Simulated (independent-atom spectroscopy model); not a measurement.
# Neutron scattering length density of Rh₃Pb₂Se₂

Material: Rh₃Pb₂Se₂, density 10.379 g/cm³ (from a DFT-relaxed cell). Computed from tabulated neutron scattering lengths and cross sections; absorption goes as the wavelength, and magnetic scattering is left out. The compound holds a resonant absorber, so the scattering length and the 1/v rule are uncertain.

Wavelength 1.798 Å.

```
Scattering length density                                : 3.72 × 10⁻⁶ Å⁻²
Critical q                                               : 0.0137 Å⁻¹
Absorption coefficient                                   : 3.25 cm⁻¹
Incoherent coefficient                                   : 0.0110 cm⁻¹
N × coherent cross section (no crystal structure)        : 0.363 cm⁻¹
1/e length, absorption and incoherent                    : 3.07 mm
X-ray scattering length density at Cu Kα (rₑNΣf₁, Henke) : 71.6 × 10⁻⁶ Å⁻²
```
